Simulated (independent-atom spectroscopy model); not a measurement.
**X-ray reflectivity of LiNbO₃ / Si**

Calculated: specular X-ray reflectivity by Parratt recursion with Névot-Croce roughness and Henke factors; no beam divergence or background; θ is the grazing angle of incidence, not 2θ. Photon energy 10000 eV; layers from the top.

```
 layer  density (g/cm³)  thickness (nm)  roughness of its top (nm)
LiNbO₃             4.32            2.05                       0.68
    Si             2.33       substrate                       0.58
```

| θ (°) | log₁₀ R |
| --- | --- |
| 0.1 | -0.01 |
| 0.15 | -0.02 |
| 0.2 | -0.75 |
| 0.25 | -1.32 |
| 0.3 | -1.66 |
| 0.35 | -1.92 |
| 0.4 | -2.13 |
| 0.45 | -2.32 |
| 0.5 | -2.49 |
| 0.55 | -2.64 |
| 0.6 | -2.79 |
| 0.65 | -2.94 |
| 0.7 | -3.09 |
| 0.75 | -3.23 |
| 0.8 | -3.38 |
| 0.85 | -3.53 |
| 0.9 | -3.68 |
| 0.95 | -3.83 |
| 1 | -3.99 |
| 1.05 | -4.15 |
| 1.1 | -4.32 |
| 1.15 | -4.49 |
| 1.2 | -4.68 |
| 1.25 | -4.87 |
| 1.3 | -5.07 |
| 1.35 | -5.29 |
| 1.4 | -5.51 |
| 1.45 | -5.76 |
| 1.5 | -6.02 |
| 1.55 | -6.32 |
| 1.6 | -6.65 |
| 1.65 | -7.02 |
| 1.7 | -7.43 |
| 1.75 | -7.80 |
| 1.8 | -7.90 |
| 1.85 | -7.79 |
| 1.9 | -7.68 |
| 1.95 | -7.61 |
| 2 | -7.59 |
| 2.05 | -7.60 |
| 2.1 | -7.64 |
| 2.15 | -7.70 |
| 2.2 | -7.78 |
| 2.25 | -7.87 |
| 2.3 | -7.97 |
| 2.35 | -8.09 |
| 2.4 | -8.21 |
| 2.45 | -8.35 |
| 2.5 | -8.50 |
| 2.55 | -8.65 |
| 2.6 | -8.81 |
| 2.65 | -8.99 |

The reflectivity stays below one half from 0.2° on. Away from its ends the grid shows 1 minimum deeper than 0.02 in log₁₀ R, and log₁₀ R is -9.0 at 2.65°.
